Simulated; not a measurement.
CuCl (zinc blende, F-43m) under volume change, DFT-PBEsol with PAW potentials, scaled uniformly.

| V (Å³/atom) | E − E(relaxed) (meV/atom) | P (GPa) | gap on the k-mesh (eV) |
|---|---|---|---|
| 16.838 | … | … | … |
| 17.393 | 14.8 | 4.56 | 0.69 |
| 17.948 | 3.5 | 2.07 | 0.62 |
| 18.504 | 0.0 | 0.00 | 0.55 |
| 19.059 | 3.1 | -1.72 | 0.50 |
| 19.614 | 11.6 | -3.16 | 0.44 |
| 20.169 | … | … | … |

**Question.** Complete the blanks.

**Answer.** 
- 20.169, E − E(relaxed) (meV/atom): 24.7
- 20.169, P (GPa): -4.34
- 20.169, gap on the k-mesh (eV): 0.39
- 16.838, E − E(relaxed) (meV/atom): 35.7
- 16.838, P (GPa): 7.56
- 16.838, gap on the k-mesh (eV): 0.77

**Question.** What does a third-order Birch–Murnaghan fit give for V₀, B₀ and B′?

**Answer.** V₀ = 18.50 Å³/atom, B₀ = 62.9 GPa, B′ = 5.1.

**Question.** How does the gap respond to pressure near equilibrium?

**Answer.** dE_g/d ln V ≈ -2.1 eV, so dE_g/dP = −(dE_g/d ln V)/B₀ ≈ 33 meV/GPa (for the gap sampled on this mesh).

The cell was relaxed with PBEsol under the symmetry of its start. No spin polarisation was allowed.

Potentials: the earlier of the program's two PAW sets. The files were generated under PBE; for other functionals the program regenerates the frozen cores, and for LDA and PBEsol the local potential too.
